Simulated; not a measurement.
Relaxing CsSrF₃

All numbers below come from DFT PBE, scalar-relativistic, plane waves, PAW. Run with 420 eV cutoff, 6×6×6 k-mesh, Gaussian smearing of 0.02 eV, no spin polarisation.

What was changed: uniaxial strain along c, with a, b and atoms relaxed: +4.0 %.

Command:

```bash
dft run input.yaml --threads 1 --pin off --max-ram 2560MiB --backend cpu --events-out ev --progress --plain --runs-dir out
```

Input:

```yaml
crystal:
  lattice:
    - [4.7760099132, 0.0, 0.0]
    - [0.0, 4.7760099132, 0.0]
    - [0.0, 0.0, 5.0172225351]
  atoms:
    - { symbol: Cs, position: [0.0, 0.0, 0.0] }
    - { symbol: Sr, position: [0.5, 0.5, 0.5] }
    - { symbol: F, position: [0.0, 0.5, 0.5] }
    - { symbol: F, position: [0.5, 0.0, 0.5] }
    - { symbol: F, position: [0.5, 0.5, 0.0] }
basis:
  ecutwfc: 420
kpoints:
  mp_grid: { grid: [6, 6, 6] }
hamiltonian:
  xc: pbe
scf:
  occupations: { method: gaussian, width: 0.02 }
output:
  forces: true
  stress: true
  eigenvalues: true
relax:
  adjacent_minimum: "off"
  f_tol: 0.008
  max_steps: 40
  cell: { stress_tol: 0.015, fix: [c, angles] }
```

F is the free energy. Steps run on the plane waves of an earlier cell, but the last one, and at times one on the way, on a freshly chosen basis, so a repeated geometry can differ a little in energy. The held parts of the cell keep their stress, so P needn't end at zero.

Steps:

| step | F − F(1) (eV) | largest force component (eV/Å) | V (Å³/atom) | P (GPa) |
| --- | --- | --- | --- | --- |
| 1 | 0.0000 | 0.000 | 22.889 | -0.51 |
| 2 | 0.0006 | 0.000 | 23.061 | -0.83 |
| 3 | 0.0005 | 0.000 | 23.051 | -0.81 |
| 4 | -0.0011 | 0.000 | 23.051 | -0.78 |
| 5 | -0.0010 | 0.000 | 23.067 | -0.81 |
| 6 | -0.0011 | 0.000 | 23.067 | -0.81 |

Relaxed structure:

```
CELL_PARAMETERS angstrom
4.79453 0.00000 0.00000
0.00000 4.79453 0.00000
0.00000 0.00000 5.01722
ATOMIC_POSITIONS crystal
Cs 0.00000 0.00000 0.00000
Sr 0.50000 0.50000 0.50000
F 0.00000 0.50000 0.50000
F 0.50000 0.00000 0.50000
F 0.50000 0.50000 0.00000
```

It takes space group P4/mmm (No. 123, tetragonal). Conventional cell: a = 4.795 Å, b = 4.795 Å, c = 5.017 Å, α = 90.00°, β = 90.00°, γ = 90.00°. Around Cs (site symmetry 4/mmm) lie 12 F at 3.39 to 3.47 Å. Sr (site symmetry 4/mmm) has 6 F at 2.40 to 2.51 Å as nearest neighbours. Around F (site symmetry mmm) lie 2 Sr at 2.40 Å. F (site symmetry 4/mmm) has 2 Sr at 2.51 Å as nearest neighbours.

The run converged. Time: 41 s on 1 thread of Arm Neoverse V2 (shared host), peak memory 0.42 GiB.